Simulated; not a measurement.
TiSi:
```yaml
crystal:
  lattice:
    - [6.53341, 0.00000, 0.00000]
    - [0.00000, 3.64822, 0.00000]
    - [0.00000, 0.00000, 5.00852]
  atoms:
    - { symbol: Ti, position: [0.67605, 0.25000, 0.37121] }
    - { symbol: Ti, position: [0.32395, 0.75000, 0.62879] }
    - { symbol: Ti, position: [0.82395, 0.75000, 0.87121] }
    - { symbol: Ti, position: [0.17605, 0.25000, 0.12879] }
    - { symbol: Si, position: [0.54424, 0.25000, 0.85410] }
    - { symbol: Si, position: [0.45576, 0.75000, 0.14590] }
    - { symbol: Si, position: [0.95576, 0.75000, 0.35410] }
    - { symbol: Si, position: [0.04424, 0.25000, 0.64590] }
```

Relaxed with plane-wave PAW PBE. Indices refer to the conventional cell of Pnma, a = 6.533 Å, b = 3.648 Å, c = 5.009 Å, α = β = γ = 90.00°.

Question: Simulate the powder diffraction pattern (Cu Kα, λ = 1.54184 Å; lines above 1 %) up to 2θ = 90°.

Answer: Simulated powder pattern, Cu Kα, λ = 1.54184 Å (kinematic, ideal powder, no thermal factors, no anomalous dispersion; the 30 strongest lines at most, above 1 %, up to 2θ = 90°):

```tsv
2θ (°)	d (Å)	I/Imax (%)	hkl
30.31	2.949	8.3	(011)
32.73	2.736	12	(201)
33.34	2.688	57	(111)
36.94	2.434	100	(210)
38.50	2.338	78	(102)
41.24	2.189	81	(211)
45.41	1.997	36	(301)
46.11	1.969	83	(112)
50.00	1.824	40	(020)
52.22	1.752	8.6	(311)
59.53	1.553	23	(401)
61.04	1.518	2.7	(013)
61.05	1.518	3.1	(221)
61.93	1.498	9.8	(312)
62.85	1.479	7.6	(113)
64.82	1.438	29	(122)
65.31	1.429	4.7	(411)
68.11	1.377	7.9	(213)
69.83	1.347	18	(321)
71.16	1.325	13	(303)
76.00	1.252	9.5	(004)
76.49	1.245	5.2	(313)
80.38	1.195	9.9	(511)
81.38	1.182	17	(421)
82.65	1.168	4.5	(403)
83.05	1.163	3.0	(131)
85.13	1.140	7.5	(230)
87.64	1.113	13	(214)
87.85	1.111	8.3	(231)
88.57	1.104	7.4	(512)
```

The first step of the workflow began from a Materials Project structure, measured or hypothetical; the Crystallography Open Database copy checked does not list it. COD files the formula under space group No. 25, so this cell is another polymorph or a model. Whether it is the stable phase at ambient conditions was not checked. Symmetry was held in the PBE relaxation; whether a distortion lowers the energy is not shown. No spin polarisation was allowed.

Potentials: the earlier of the program's two PAW sets.
